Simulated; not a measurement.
The relaxed structure here is a generated cell of HgTe: the first start was made by a random draw of sites in a space group, and the end was not matched to a known phase here, so it may be hypothetical. Known forms of HgTe include space group No. 216.

A relaxed structure of HgTe. Space group P4₂/mmc (No. 131). Method: PBE (plane waves to 420 eV, PAW, scalar-relativistic).

Space group P4₂/mmc (No. 131); a = 6.259 Å, b = 6.259 Å, c = 6.278 Å, α = 90.00°, β = 90.00°, γ = 90.00°

```
atom  site  symmetry       x       y       z
----  ----  --------  ------  ------  ------
Hg      2b      mmm.  0.5000  0.5000  0.5000
Hg      2c      mmm.  0.0000  0.5000  0.0000
Te      2a      mmm.  0.0000  0.0000  0.0000
Te      2d      mmm.  0.5000  0.0000  0.0000
```

```json
{
  "volume_per_atom": "30.74 Å³",
  "density": "8.86 g/cm³",
  "band_gap": "no gap (metallic)",
  "Density of states at the Fermi level": "about 0.72 states/eV/atom (0.05 eV Fermi–Dirac broadening, 8×8×8 k-mesh)",
  "shortest_distances": "Hg–Te 3.13 Å; Hg–Hg 3.13 Å; Te–Te 3.13 Å",
  "k-mesh": "8×8×8"
}
```

Band energies at high-symmetry points (eV from the Fermi level; labels of this space group; no spin-orbit coupling), from −5 eV up to 4.9 eV:

```json
[
 {"point": "Γ", "energies": "-4.95 -4.95 -4.47 -3.26 -3.19 -3.19 -2.44 -2.36 -1.67 -1.67 -1.36 0.65 1.71 1.71 1.83 2.89 2.98 2.98 3.94 3.94 4.22"},
 {"point": "X", "energies": "-4.65 -4.62 -3.41 -3.19 -2.91 -2.87 -2.30 -2.15 -1.62 -1.50 -1.44 0.54 1.01 1.29 2.48 2.78 2.94 3.08 4.08"},
 {"point": "M", "energies": "-4.48 -4.48 -4.36 -2.85 -2.64 -2.64 -1.49 -1.49 -1.39 -1.39 0.72 0.79 0.95 1.14 1.14 3.00 3.27 3.27 3.88 4.38"},
 {"point": "Z", "energies": "-4.97 -4.97 -4.54 -4.54 -3.49 -3.49 -1.95 -1.95 -1.66 -1.66 -1.48 -1.48 1.18 1.18 1.42 1.42 3.04 3.04 3.77 3.77"},
 {"point": "R", "energies": "-4.37 -4.31 -3.82 -2.95 -2.80 -2.58 -1.73 -1.55 -1.48 -1.09 -0.56 0.46 0.84 1.17 2.42 2.44 2.95 3.13 4.19"},
 {"point": "A", "energies": "-4.98 -4.98 -1.63 -1.63 -1.39 -1.39 -1.02 -1.02 -0.34 -0.34 0.68 0.68 1.54 1.54 3.24 3.24 3.36 3.36 3.92 3.92 4.69 4.69"}
]
```

No spin polarisation in the result.

The run could not lose the symmetry of its start, so the end can be a saddle point.
